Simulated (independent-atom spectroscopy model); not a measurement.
# Photoelectron survey of PdS₂

Material: PdS₂, density 4.972 g/cm³ (from a cell in the Crystallography Open Database). Simulated survey. Each area is atoms × Dirac-Hartree-Slater cross section × dipole angular factor (unpolarised light) × TPP-2M mean free path, with flat transmission and tabulated elemental binding energies, so there are no chemical shifts. The TPP-2M gap parameter is set to 0, which shortens the paths if the solid is an insulator. Listed are full shells bound by more than 14 eV, with kinetic energy above 150 eV and area above 1 % of the strongest (a doublet is listed only if both partners pass the cuts on binding and kinetic energy, and then whole if its stronger partner passes 1 %); Auger lines and the 2s levels of N, O and F are left out, and shallow levels are bands in real solids.

Conditions: photon energy 1486.7 eV, 54.7° between source and analyser.

```tsv
binding energy (eV)	assignment	relative intensity
50.9	Pd 4p3/2	15.7
55.7	Pd 4p1/2	8.1
87.1	Pd 4s	7.4
162.5	S 2p3/2	26.1
163.6	S 2p1/2	13.3
230.9	S 2s	32.9
335.2	Pd 3d5/2	100.0
340.5	Pd 3d3/2	68.8
532.3	Pd 3p3/2	71.8
559.9	Pd 3p1/2	35.2
671.6	Pd 3s	23.9
```

**Question.** How do the shares of the listed intensity compare with the atomic fractions?

**Answer.** Pd: 82.1 % of the intensity, 33.3 % of the atoms; S: 17.9 % of the intensity, 66.7 % of the atoms. Subshell cross sections and mean free paths differ from peak to peak.
